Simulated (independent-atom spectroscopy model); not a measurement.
X-ray reflectivity of ZrN / SiO₂

Calculated: specular X-ray reflectivity by Parratt recursion with Névot-Croce roughness and Henke factors; no beam divergence or background; θ is the grazing angle of incidence, not 2θ. Photon energy 8047.8 eV; layers from the top.

| layer | density (g/cm³) | thickness (nm) | roughness of its top (nm) |
| --- | --- | --- | --- |
| ZrN | 6.05 | 31.9 | 0.73 |
| SiO₂ | 2.2 | substrate | 0.2 |

| θ (°) | log₁₀ R |
| --- | --- |
| 0.08 | -0.01 |
| 0.11 | -0.02 |
| 0.14 | -0.02 |
| 0.17 | -0.03 |
| 0.2 | -0.03 |
| 0.23 | -0.04 |
| 0.26 | -0.05 |
| 0.29 | -0.07 |
| 0.32 | -0.13 |
| 0.35 | -0.49 |
| 0.38 | -0.80 |
| 0.41 | -1.00 |
| 0.44 | -1.87 |
| 0.47 | -1.30 |
| 0.5 | -1.49 |
| 0.53 | -2.46 |
| 0.56 | -1.95 |
| 0.59 | -1.76 |
| 0.62 | -2.17 |
| 0.65 | -3.16 |
| 0.68 | -2.32 |
| 0.71 | -2.18 |
| 0.74 | -2.57 |
| 0.77 | -3.76 |
| 0.8 | -2.75 |
| 0.83 | -2.53 |
| 0.86 | -2.81 |
| 0.89 | -4.04 |
| 0.92 | -3.27 |
| 0.95 | -2.86 |
| 0.98 | -3.00 |
| 1.01 | -3.82 |
| 1.04 | -3.99 |
| 1.07 | -3.23 |
| 1.1 | -3.20 |
| 1.13 | -3.68 |
| 1.16 | -5.75 |
| 1.19 | -3.68 |
| 1.22 | -3.44 |
| 1.25 | -3.67 |
| 1.28 | -4.73 |
| 1.31 | -4.30 |
| 1.34 | -3.74 |
| 1.37 | -3.76 |
| 1.4 | -4.28 |
| 1.43 | -5.13 |
| 1.46 | -4.14 |
| 1.49 | -3.95 |
| 1.52 | -4.18 |
| 1.55 | -4.97 |

The reflectivity stays below one half from 0.35° on. Away from its ends the grid shows 9 minima deeper than 0.02 in log₁₀ R, and log₁₀ R is -5.0 at 1.55°.
